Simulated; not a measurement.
Input:

Input:
```yaml
crystal:
  lattice:
    - [4.7978962615, 0.0, 0.0]
    - [-2.3989481307, 4.1551000471, 0.0]
    - [0.0, 0.0, 15.4074562659]
  atoms:
    - { symbol: K, position: [0.0, 0.0, 0.0] }
    - { symbol: K, position: [0.0, 0.0, 0.5] }
    - { symbol: K, position: [0.3333333333, 0.6666666667, 0.75] }
    - { symbol: K, position: [0.6666666667, 0.3333333333, 0.25] }
kpoints:
  mp_grid: { grid: [10, 10, 3] }
hamiltonian:
  xc: r2scan
  pseudopotentials: { kind: paw }
scf:
  occupations: { method: gaussian, width: 0.1 }
relax:
  f_tol: 0.01
  max_steps: 60
  cell: { stress_tol: 0.004 }
output: { eigenvalues: true }
```

Output (shortened):

```
Pseudopotential: K, paw, valence charge 9
Functional definition: r2SCAN
Crystal: 4 atoms, lattice volume = 307.159 Å³
Basis set: ecut = 500 eV, 7803 PW (Γ), exchange–correlation on 144×144×480 points (64 copies of the dense FFT grid, shifted against one another)
Bands: 22, of which v1, the nominal top of the filled ones, is band 18 counted from 1 (17 counted from 0)
Symmetry: 24 space group operations
Space group: P63/mmc (ITA 194), of the structure as read, at distance tolerance 6.7e-5 Å
k-points: 28 of 300
SCF iter   1: F=—  HF=-6169.921410 eV  |F-HF|=—  |Δ(HF+E_count)|=         —  Δρ=2.18e-3  dr2=6.20e-3  dr2_τ=5.22e-4  ethr=1.77e-3  ⟨swp⟩=6.6  Hψ=2879  notcnv=0
preconditioner: auto → Kerker (q_TF=auto, 1.909 Å⁻¹)
SCF iter   2: F=—  HF=-6169.920721 eV  |F-HF|=—  |Δ(HF+E_count)|=   6.89e-4  Δρ=1.14e-3  dr2=2.03e-3  dr2_τ=6.27e-5  ethr=1.72e-5  ⟨swp⟩=2.8  Hψ=1428  notcnv=0
SCF iter   3: F=—  HF=-6169.922889 eV  |F-HF|=—  |Δ(HF+E_count)|=   2.17e-3  Δρ=1.95e-4  dr2=3.31e-4  dr2_τ=2.22e-6  ethr=5.64e-6  ⟨swp⟩=2.0  Hψ=945  notcnv=0
SCF iter   4: F=—  HF=-6169.922905 eV  |F-HF|=—  |Δ(HF+E_count)|=   1.68e-5  Δρ=6.21e-5  dr2=1.91e-5  dr2_τ=3.14e-7  ethr=9.18e-7  ⟨swp⟩=2.9  Hψ=1017  notcnv=0
SCF iter   5: F=—  HF=-6169.922997 eV  |F-HF|=—  |Δ(HF+E_count)|=   9.14e-5  Δρ=2.52e-5  dr2=6.45e-6  dr2_τ=9.25e-8  ethr=5.31e-8  ⟨swp⟩=2.7  Hψ=1122  notcnv=0
SCF iter   6: F=—  HF=-6169.922991 eV  |F-HF|=—  |Δ(HF+E_count)|=   5.99e-6  Δρ=6.76e-6  dr2=2.91e-7  dr2_τ=1.14e-8  ethr=1.79e-8  ⟨swp⟩=2.8  Hψ=1008  notcnv=0
SCF iter   7: F=-6169.922991 eV  HF=-6169.922991 eV  |F-HF|=2.73e-8  |Δ(HF+E_count)|=   1.39e-7  Δρ=2.25e-6  dr2=5.41e-8  dr2_τ=4.51e-10  ethr=2.78e-10  ⟨swp⟩=7.2  Hψ=2568  notcnv=0
SCF 1 converged in 7 iterations: F = -6169.922991 eV  dr2 = 5.41e-8
relax step   1: F+E_penalty+E_count = -6169.92299058 eV  Δ(F+E_penalty+E_count) = +0.000e0 eV  max|allowed force component| = 3.343e-19 eV/Å  Δτ_max = 0.0000 Å  P = +0.000 GPa  Ω = 307.159 Å³  (7 SCF iters, dr2 threshold 1.00e-7 eV, accepted)
Crystal: 4 atoms, lattice volume = 307.162 Å³
iter 1 solved again at ethr=9.61e-9 eV; its pass at ethr=3.10e-3 eV (dr2=3.46e-6 eV) is discarded
SCF iter   1: F=—  HF=-6169.923006 eV  |F-HF|=—  |Δ(HF+E_count)|=         —  Δρ=7.60e-6  dr2=1.37e-7  dr2_τ=9.59e-6  ethr=9.61e-9  ⟨swp⟩=3.0  Hψ=3797  notcnv=0
preconditioner: auto → Kerker (q_TF=auto, 1.909 Å⁻¹)
SCF iter   2: F=—  HF=-6169.923033 eV  |F-HF|=—  |Δ(HF+E_count)|=   2.69e-5  Δρ=2.70e-6  dr2=3.98e-8  dr2_τ=2.56e-9  ethr=3.80e-10  ⟨swp⟩=2.9  Hψ=1202  notcnv=0
SCF iter   3: F=—  HF=-6169.923033 eV  |F-HF|=—  |Δ(HF+E_count)|=   9.46e-8  Δρ=1.77e-6  dr2=2.26e-8  dr2_τ=9.82e-11  ethr=1.10e-10  ⟨swp⟩=2.7  Hψ=1126  notcnv=0
SCF iter   4: F=—  HF=-6169.923033 eV  |F-HF|=—  |Δ(HF+E_count)|=   1.26e-9  Δρ=1.42e-6  dr2=2.27e-9  dr2_τ=3.03e-10  ethr=6.28e-11  ⟨swp⟩=2.0  Hψ=1003  notcnv=0
SCF iter   5: F=-6169.923033 eV  HF=-6169.923033 eV  |F-HF|=2.75e-10  |Δ(HF+E_count)|=   5.76e-9  Δρ=5.66e-7  dr2=4.95e-10  dr2_τ=6.00e-11  ethr=6.12e-12  ⟨swp⟩=4.3  Hψ=2153  notcnv=0
SCF 2 converged in 5 iterations: F = -6169.923033 eV  dr2 = 4.95e-10
relax step   2: F+E_penalty+E_count = -6169.92303340 eV  Δ(F+E_penalty+E_count) = -4.282e-5 eV  max|allowed force component| = 4.246e-19 eV/Å  Δτ_max = 0.0000 Å  P = +0.000 GPa  Ω = 307.162 Å³  energy of the carried Pulay correction = -9.907e-8 eV  (5 SCF …
Crystal: 4 atoms, lattice volume = 307.160 Å³
Basis set: ecut = 500 eV, 7815 PW (Γ), exchange–correlation on 144×144×480 points (64 copies of the dense FFT grid, shifted against one another)
iter 1 solved again at ethr=8.55e-7 eV; its pass at ethr=3.10e-3 eV (dr2=3.08e-4 eV) is discarded
SCF iter   1: F=—  HF=-6169.920746 eV  |F-HF|=—  |Δ(HF+E_count)|=         —  Δρ=7.12e-5  dr2=1.33e-5  dr2_τ=8.36e-4  ethr=8.55e-7  ⟨swp⟩=3.0  Hψ=3820  notcnv=0
preconditioner: auto → Kerker (q_TF=auto, 1.909 Å⁻¹)
SCF iter   2: F=—  HF=-6169.923133 eV  |F-HF|=—  |Δ(HF+E_count)|=   2.39e-3  Δρ=2.50e-5  dr2=3.15e-6  dr2_τ=2.41e-7  ethr=3.68e-8  ⟨swp⟩=2.8  Hψ=1191  notcnv=0
SCF iter   3: F=—  HF=-6169.923228 eV  |F-HF|=—  |Δ(HF+E_count)|=   9.44e-5  Δρ=1.56e-5  dr2=1.81e-6  dr2_τ=6.95e-9  ethr=8.75e-9  ⟨swp⟩=2.0  Hψ=1128  notcnv=0
SCF iter   4: F=—  HF=-6169.923228 eV  |F-HF|=—  |Δ(HF+E_count)|=   7.91e-8  Δρ=1.49e-5  dr2=2.57e-7  dr2_τ=3.09e-8  ethr=5.04e-9  ⟨swp⟩=2.0  Hψ=1014  notcnv=0
SCF iter   5: F=—  HF=-6169.923228 eV  |F-HF|=—  |Δ(HF+E_count)|=   7.79e-7  Δρ=6.63e-6  dr2=7.15e-8  dr2_τ=7.55e-9  ethr=7.14e-10  ⟨swp⟩=2.5  Hψ=1092  notcnv=0
SCF iter   6: F=—  HF=-6169.923229 eV  |F-HF|=—  |Δ(HF+E_count)|=   8.30e-8  Δρ=2.86e-6  dr2=1.03e-8  dr2_τ=1.72e-9  ethr=1.99e-10  ⟨swp⟩=2.2  Hψ=1132  notcnv=0
SCF iter   7: F=—  HF=-6169.923229 eV  |F-HF|=—  |Δ(HF+E_count)|=   2.58e-8  Δρ=1.12e-6  dr2=1.86e-9  dr2_τ=2.33e-10  ethr=2.86e-11  ⟨swp⟩=2.0  Hψ=1120  notcnv=0
SCF iter   8: F=-6169.923229 eV  HF=-6169.923229 eV  |F-HF|=5.62e-10  |Δ(HF+E_count)|=   4.07e-9  Δρ=3.94e-7  dr2=2.20e-10  dr2_τ=3.38e-11  ethr=4.98e-12  ⟨swp⟩=4.7  Hψ=2287  notcnv=0
SCF 3 converged in 8 iterations: F = -6169.923229 eV  dr2 = 2.20e-10
relax step   3: F+E_penalty+E_count = -6169.92322857 eV  Δ(F+E_penalty+E_count) = -1.952e-4 eV  max|allowed force component| = 1.988e-19 eV/Å  Δτ_max = 0.0000 Å  P = +0.000 GPa  Ω = 307.160 Å³  energy of the carried Pulay correction = -4.861e-7 eV  (8 SCF …
Crystal: 4 atoms, lattice volume = 307.160 Å³
iter 1 solved again at ethr=1.69e-8 eV; its pass at ethr=3.10e-3 eV (dr2=6.10e-6 eV) is discarded
SCF iter   1: F=—  HF=-6169.923144 eV  |F-HF|=—  |Δ(HF+E_count)|=         —  Δρ=4.28e-6  dr2=4.56e-9  dr2_τ=2.60e-8  ethr=1.69e-8  ⟨swp⟩=4.4  Hψ=4951  notcnv=0
preconditioner: auto → Kerker (q_TF=auto, 1.909 Å⁻¹)
SCF iter   2: F=—  HF=-6169.923230 eV  |F-HF|=—  |Δ(HF+E_count)|=   8.58e-5  Δρ=2.24e-6  dr2=1.25e-9  dr2_τ=2.59e-9  ethr=1.27e-11  ⟨swp⟩=2.5  Hψ=1156  notcnv=0
SCF iter   3: F=—  HF=-6169.923230 eV  |F-HF|=—  |Δ(HF+E_count)|=   2.28e-8  Δρ=7.26e-8  dr2=4.21e-12  dr2_τ=9.95e-12  ethr=3.46e-12  ⟨swp⟩=2.0  Hψ=1131  notcnv=0
SCF iter   4: F=—  HF=-6169.923230 eV  |F-HF|=—  |Δ(HF+E_count)|=  8.46e-11  Δρ=2.80e-8  dr2=5.32e-12  dr2_τ=1.71e-13  ethr=1.00e-12  ⟨swp⟩=8.2  Hψ=3117  notcnv=0
SCF iter   5: F=—  HF=-6169.923230 eV  |F-HF|=—  |Δ(HF+E_count)|=  8.19e-12  Δρ=1.72e-8  dr2=2.69e-12  dr2_τ=1.24e-13  ethr=1.48e-14 (applied; sched 1.00e-12)  ⟨swp⟩=2.2  Hψ=957  notcnv=0
SCF iter   6: F=—  HF=-6169.923230 eV  |F-HF|=—  |Δ(HF+E_count)|=  9.09e-13  Δρ=7.90e-9  dr2=5.96e-13  dr2_τ=1.01e-14  ethr=7.48e-15 (applied; sched 1.00e-12)  ⟨swp⟩=2.0  Hψ=1019  notcnv=0
SCF iter   7: F=-6169.923230 eV  HF=-6169.923230 eV  |F-HF|=2.73e-12  |Δ(HF+E_count)|=  4.55e-12  Δρ=1.88e-9  dr2=3.22e-14  dr2_τ=6.93e-16  ethr=1.00e-12  ⟨swp⟩=4.8  Hψ=2303  notcnv=0
SCF 4 converged in 7 iterations: F = -6169.923230 eV  dr2 = 3.22e-14
relax step   4: F+E_penalty+E_count = -6169.92322956 eV  Δ(F+E_penalty+E_count) = -9.908e-7 eV  max|allowed force component| = 3.253e-19 eV/Å  Δτ_max = 0.0000 Å  P = +0.000 GPa  Ω = 307.160 Å³  stress off target by 1.16e-3 GPa  SCF on the basis re-selected at …
basis re-selected at this cell: Δ(F+E_penalty+E_count) = -9.908e-7 eV, ΔP = +0.000 GPa vs the last step
the relaxation is at rest under the 24 symmetry operations that the run kept from its start: a minimum is not shown …
SCF converged after 7 iterations
Stability not checked: this state was not tested for a lower state beside it, because too few of the mixer's solves of this state at the end of the SCF gave a …
Free energy (F): -6169.923230 eV
Harris-Foulkes:  -6169.923230 eV  (|F-HF|=2.73e-12)
Internal energy: -6169.909949 eV  (E = F + TS)
E sigma→0 (E₀):  -6169.916589 eV
Entropy (-TS):   -0.013281 eV (-3.320 meV/atom)
Fermi energy:    1.622676 eV
--- Per-component energies (eV) ---
  E_band       = -604.503986
  E_kinetic    = 1008.605728
  E_local      = -3054.316656  (includes V_loc(G=0)·N_el)
  E_nonlocal   = 51.045216
  E_hartree    = 1091.039281
  E_xc         = -528.822786
  E_vxc        = -735.992010  (∫ρ·V_xc dr)
  E_paw        = -3151.573149  (= ΣΔE_a)
  E_vpaw       = -100.668451  (= ΣTr[D̂ρ^β])
  E_aug_tail   = -0.000009  (compensation charges beyond the density's cutoff)
  E_vtau       = 44.743633  (kinetic-family band-sum trace: ∫τ·v_τ [+ j·A + Jᵃ·Aᵃ] dr)
  E_ewald      = -1585.102835
  E_core_change = -0.784740  (= ΣΔE_core)
  E_smearing   = -0.013281  (= −TS)
  E_closure    = 0.000000  (closes the sum)
  Σ components = -6169.923230   (vs F -6169.923230, Δ=0.00e0)
  [band-id]    e_kinetic+e_local+e_nonlocal+2·e_hartree+e_vxc+e_vpaw+e_augmentation_tail+e_vtau = -604.503986   (vs E_band -604.503986, Δ=-8.69e-7)
--- Forces (eV/Å), atoms counted from 1 ---
  atom   1  K      0.00000000     0.00000000     0.00000000
  atom   2  K      0.00000000     0.00000000     0.00000000
  atom   3  K      0.00000000     0.00000000     0.00000000
  atom   4  K      0.00000000     0.00000000     0.00000000
  max |Σ_I F_I| component: 0.0 eV/Å
--- Stress (GPa, compression-positive) ---
       -0.000368       0.000000       0.000000
        0.000000      -0.000368       0.000000
        0.000000       0.000000       0.001159
  P = ⅓ Tr σ = 0.0001 GPa (0.001 kbar)
--- Band table (eV; the first three rows and the last of 28) ---
  k-point 0: bands = ["-31.9644", "-31.9628", "-31.9626", "-31.9610", "-14.7012", "-14.6709", "-14.6703", "-14.6480", "-14.6480", "-14.6437", "-14.6437", "-14.6437", "-14.6437", "-14.6396", "-14.6394", "-14.6394", "-0.6075", "0.1407", "0.1411", "2.1183", "2.1409", "4.6417"]
  k-point 1: bands = ["-31.9642", "-31.9636", "-31.9618", "-31.9612", "-14.6971", "-14.6860", "-14.6552", "-14.6474", "-14.6474", "-14.6459", "-14.6459", "-14.6438", "-14.6415", "-14.6415", "-14.6399", "-14.6399", "-0.5221", "-0.2694", "0.6928", "1.3646", "2.9559", "3.8084"]
  k-point 2: bands = ["-31.9641", "-31.9626", "-31.9624", "-31.9609", "-14.6993", "-14.6715", "-14.6710", "-14.6522", "-14.6494", "-14.6468", "-14.6467", "-14.6447", "-14.6447", "-14.6436", "-14.6403", "-14.6400", "-0.5003", "0.2421", "0.2425", "2.2011", "2.2260", "4.6534"]
  k-point 27: bands = ["-31.9606", "-31.9606", "-31.9602", "-31.9602", "-14.6873", "-14.6861", "-14.6854", "-14.6812", "-14.6754", "-14.6742", "-14.6697", "-14.6674", "-14.6597", "-14.6557", "-14.6537", "-14.6519", "2.0501", "2.2444", "2.7452", "2.8250", "2.9209", "2.9482"]
--- Relaxed structure (3 steps of the walk, 3 accepted, 1 SCFs on fresh bases) ---
  F+E_penalty+E_count = -6169.92322956 eV   max|allowed force component| = 3.253e-19 eV/Å   (the final SCF, on the basis selected at the relaxed cell)
  cell:  # Å, volume = 307.1604 Å³
    - [4.78475293338108, -2.8788270021016186e-11, 0.0]
    - [-2.3923764666656084, 4.143717591154521, 0.0]
    - [0.0, 0.0, 15.492287541188492]
  atoms:
    - { symbol: K, position: [0.0, 0.0, 0.0] }
    - { symbol: K, position: [0.0, 0.0, 0.49999999999999994] }
    - { symbol: K, position: [0.33333333333333326, 0.6666666666666665, 0.7499999999999999] }
    - { symbol: K, position: [0.6666666666666667, 0.33333333333333326, 0.24999999999999997] }
```

Cost: roughly 100 core-seconds on shared cores.

Space group P6_3/mmc (dhcp (α-La type)). The workflow started from a Materials Project entry (that database holds measured and hypothetical structures alike); the Crystallography Open Database copy checked does not list it. It is not the phase usual at ambient conditions (space group No. 229). The r²SCAN relaxation kept the symmetry of its start; whether a distortion lowers the energy is not shown.

Potentials: the later of the program's two PAW sets.

The program is a plane-wave DFT code.
